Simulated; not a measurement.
In PBE in a plane-wave PAW code, MoN in the rock salt structure (Fm-3m) relaxes to a = 4.335 Å. N has 6 nearest neighbours from 2.17 Å (octahedral); Mo has 6 nearest neighbours from 2.17 Å (octahedral). Against the elements it lies at -0.002 eV/atom, with no fitted shifts.

Electronic character: metallic (no gap).

The bulk modulus is 327 GPa.

A made-up cell: these elements were put on the sites of a structure type; the Crystallography Open Database copy checked does not list it. COD files the formula under space group No. 186, so this cell is another polymorph or a model. Its standing as an ambient phase is unchecked. The PBE relaxation kept the symmetry of its start; its stability against distortions is not shown here. No spin polarisation was allowed. With an odd number of electrons in the cell and no spin polarisation, the count alone makes it a metal. The references are the lowest solids computed at this level, not always the standard phases (solids in place of the gases). Spin–orbit coupling is left out wherever it is not named.

Potentials: the later of the program's two PAW sets.
